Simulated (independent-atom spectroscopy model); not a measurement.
Model calculation of the specular X-ray reflectivity by Parratt recursion with Névot-Croce roughness and Henke factors; no beam divergence or background; θ is the grazing angle of incidence, not 2θ. Photon energy 8047.8 eV (λ = 1.5406 Å).

Q: A film of NiO lies on SiO₂ (density 2.2 g/cm³, roughness 0.54 nm). What thickness, density and surface roughness give this curve?

(θ (°), log₁₀ R): (0.100, 0.00), (0.150, -0.01), (0.200, -0.01), (0.250, -0.02), (0.300, -0.04), (0.350, -0.13), (0.400, -0.81), (0.450, -1.46), (0.500, -1.16), (0.550, -1.61), (0.600, -2.82), (0.650, -2.07), (0.700, -1.93), (0.750, -2.28), (0.800, -3.24), (0.850, -2.85), (0.900, -2.53), (0.950, -2.66), (1.000, -3.24), (1.050, -3.77), (1.100, -3.15), (1.150, -3.03), (1.200, -3.30), (1.250, -4.02), (1.300, -3.93), (1.350, -3.51), (1.400, -3.52), (1.450, -3.89), (1.500, -4.56), (1.550, -4.16), (1.600, -3.89), (1.650, -3.98), (1.700, -4.42), (1.750, -4.88), (1.800, -4.45), (1.850, -4.28), (1.900, -4.43), (1.950, -4.91), (2.000, -5.13), (2.050, -4.76), (2.100, -4.67), (2.150, -4.88), (2.200, -5.34), (2.250, -5.38), (2.300, -5.09), (2.350, -5.06), (2.400, -5.31), (2.450, -5.71), (2.500, -5.65), (2.550, -5.44), (2.600, -5.46), (2.650, -5.73), (2.700, -6.05), (2.750, -5.94), (2.800, -5.80), (2.850, -5.86), (2.900, -6.13), (2.950, -6.37), (3.000, -6.26), (3.050, -6.17)

A: The curve was made with thickness 18.1 nm, density 6.66 g/cm³ and roughness 0.41 nm. In a fit the fringe spacing fixes the thickness, the fringe contrast, and the critical angle where the film's is the higher one, the density, and the decay at high angle the roughness. Three successive clear minima on this grid, from 2.45° to 2.95°, give λ/(2Δsin θ) ≈ 18 nm without a refraction correction.
